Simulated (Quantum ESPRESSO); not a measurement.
**Na₂SO₃: field gradients at the nuclei**

```
CELL_PARAMETERS angstrom
      5.52276     0.00000     0.00000
     -2.76138     4.78285     0.00000
      0.00000     0.00000     6.19935
ATOMIC_POSITIONS crystal
  Na 0.33333 0.66667 0.66588
  Na 0.66667 0.33333 0.33412
  Na 0.00000 0.00000 0.50000
  Na 0.00000 0.00000 0.00000
  S  0.33333 0.66667 0.16486
  S  0.66667 0.33333 0.83514
  O  0.73844 0.12077 0.73479
  O  0.26156 0.87923 0.26521
  O  0.87923 0.61768 0.73479
  O  0.12077 0.38232 0.26521
  O  0.38232 0.26156 0.73479
  O  0.61768 0.73844 0.26521
```
The geometry is a computed Materials Project entry, not a measured one. It is Na2SO3 in P-3; whether this form has been observed was not checked. Stability against distortions was not tested.

Computed: field gradients by a PBE PAW density (pw.x of a modified build of Quantum ESPRESSO, JTH datasets) with the all-electron reconstruction of Petrilli and co-workers, 30 Ha, k-mesh 5×5×4 through Γ.

```
site                           site symmetry  Vzz (a.u.)   η_Q        ∣C_Q∣ (MHz)
-----------------------------  -------------  ----------  ----  -----------------
Na1 (atoms 1, 2)                           3       0.060  0.00        1.45 (²³Na)
Na2 (atom 3)                              -3  under 0.02     –  under 0.49 (²³Na)
Na3 (atom 4)                              -3      -0.041  0.00        1.01 (²³Na)
S (atoms 5, 6)                             3      -1.991  0.00         31.7 (³³S)
O (atoms 7, 8, 9, 10, 11, 12)              1       1.248  0.04         7.51 (¹⁷O)
```

Quadrupole moments taken as inputs (sizes, barn, from the tables of PySCF and pymatgen): ²³Na 0.104, ³³S 0.0678, ¹⁷O 0.0256.

Principal values are ordered |Vxx| ≤ |Vyy| ≤ |Vzz|, η = (Vxx − Vyy)/Vzz, and C_Q = eQVzz/h is given by its size. Cores are frozen. Against all-electron runs on small test molecules, this scheme's |Vzz| missed by −3 % on S, −2 to +6 % on O. Na had no test against all-electron runs.
